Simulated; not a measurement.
Co:
```yaml
crystal:
  lattice:
    - [2.45593, 0.00000, 0.00000]
    - [-1.22797, 2.12690, 0.00000]
    - [0.00000, 0.00000, 3.96777]
  atoms:
    - { symbol: Co, position: [0.33333, 0.66667, 0.75000] }
    - { symbol: Co, position: [0.66667, 0.33333, 0.25000] }
```
The run is spin-polarised.

This is the PBEsol-relaxed structure.

Task: All from plane-wave PAW PBEsol, unless another level is named. Predict the magnetic order.

Result: ferromagnetic.

Space group P6_3/mmc (hcp (Mg type)). Symmetry was held in the PBEsol relaxation. Magnetic state: ferromagnetic, chosen from 5 collinear starts compared on coarse meshes (ties went to the first, and starts can fall back to one state), not a proven ground state. Textbook magnetic order: ferromagnetic.

Potentials: the earlier of the program's two PAW sets. The files were generated under PBE; for other functionals the program regenerates the frozen cores, and for LDA and PBEsol the local potential too.
